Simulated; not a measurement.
Monolayer Hf$_{2}$CF$_{2}$ (M2XT2 MXene (fcc sites)-type, P-3m1 in the vacuum cell, 5 atoms) is relaxed with DFT-PBE with PAW potentials. What in-plane lattice and thickness result?

a = 3.275 Å; 5.10 Å between the outermost nuclei.

Electronic character: metallic. Work function: 3.66 eV. Gap with spin–orbit coupling: none. Highest zone-centre frequency: 665 cm^-1. Dynamical stability at Γ: no clearly imaginary mode.

The layer was typed in or built on a layer type; whether it exists free-standing was not checked. The cell was relaxed with PBE under the symmetry of its start. No spin polarisation was allowed. As this level gives no gap, phonon frequencies hold no LO–TO term and depend on the k-mesh and smearing (Fermi–Dirac, 0.1 eV here). Scalar-relativistic: spin–orbit coupling is off unless named, which matters more the heavier the elements.

Potentials: the later of the program's two PAW sets.
